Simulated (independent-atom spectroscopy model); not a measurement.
**X-ray reflectivity of SnO₂ / In / CoSi₂ / Ni / Si**

Simulated: specular X-ray reflectivity by Parratt recursion with Névot-Croce roughness and Henke factors; no beam divergence or background; θ is the grazing angle of incidence, not 2θ. Photon energy 10000 eV; layers from the top.

```
layer  density (g/cm³)  thickness (nm)  roughness of its top (nm)
 SnO₂             6.91            17.9                       0.46
   In              7.3            26.6                        0.7
CoSi₂             4.76            7.41                       0.83
   Ni             7.93            4.96                       0.25
   Si             2.33       substrate                        0.6
```

(θ (°), log₁₀ R): (0.060, -0.01), (0.070, -0.01), (0.080, -0.01), (0.090, -0.02), (0.100, -0.02), (0.110, -0.02), (0.120, -0.02), (0.130, -0.03), (0.140, -0.03), (0.150, -0.03), (0.160, -0.03), (0.170, -0.04), (0.180, -0.04), (0.190, -0.04), (0.200, -0.05), (0.210, -0.05), (0.220, -0.06), (0.230, -0.07), (0.240, -0.08), (0.250, -0.09), (0.260, -0.11), (0.270, -0.13), (0.280, -0.19), (0.290, -0.31), (0.300, -0.56), (0.310, -0.77), (0.320, -0.71), (0.330, -1.01), (0.340, -1.32), (0.350, -0.89), (0.360, -0.89), (0.370, -1.34), (0.380, -2.13), (0.390, -1.24), (0.400, -1.06), (0.410, -1.27), (0.420, -2.12), (0.430, -2.14), (0.440, -1.44), (0.450, -1.34)

The reflectivity stays below one half from 0.29° on. Away from its ends the grid shows 4 minima deeper than 0.02 in log₁₀ R, and log₁₀ R is -1.3 at 0.45°.
